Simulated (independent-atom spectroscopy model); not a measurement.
# X-ray reflectivity of Sc / SiC

Calculated: specular X-ray reflectivity by Parratt recursion with Névot-Croce roughness and Henke factors; no beam divergence or background; θ is the grazing angle of incidence, not 2θ. Photon energy 8047.8 eV; layers from the top.

| layer | density (g/cm³) | thickness (nm) | roughness of its top (nm) |
| --- | --- | --- | --- |
| Sc | 2.6 | 31.5 | 0.19 |
| SiC | 3.21 | substrate | 0.21 |

```
θ (°)  log₁₀ R
 0.08    -0.02
 0.11    -0.04
 0.14    -0.05
 0.17    -0.07
  0.2    -0.12
 0.23    -0.30
 0.26    -0.44
 0.29    -1.31
 0.32    -1.69
 0.35    -1.49
 0.38    -1.80
 0.41    -2.40
 0.44    -2.22
 0.47    -2.12
  0.5    -2.38
 0.53    -2.88
 0.56    -2.76
 0.59    -2.58
 0.62    -2.73
 0.65    -3.17
 0.68    -3.26
 0.71    -3.00
 0.74    -3.01
 0.77    -3.32
  0.8    -3.67
 0.83    -3.42
 0.86    -3.28
 0.89    -3.43
 0.92    -3.84
 0.95    -3.87
 0.98    -3.59
 1.01    -3.58
 1.04    -3.86
 1.07    -4.21
  1.1    -3.97
 1.13    -3.79
 1.16    -3.90
 1.19    -4.27
 1.22    -4.38
 1.25    -4.07
 1.28    -4.01
 1.31    -4.23
 1.34    -4.62
 1.37    -4.44
  1.4    -4.21
 1.43    -4.26
 1.46    -4.58
 1.49    -4.81
 1.52    -4.50
 1.55    -4.37
```

The reflectivity stays below one half from 0.23° on. Away from its ends the grid shows 10 minima deeper than 0.02 in log₁₀ R, and log₁₀ R is -4.4 at 1.55°.
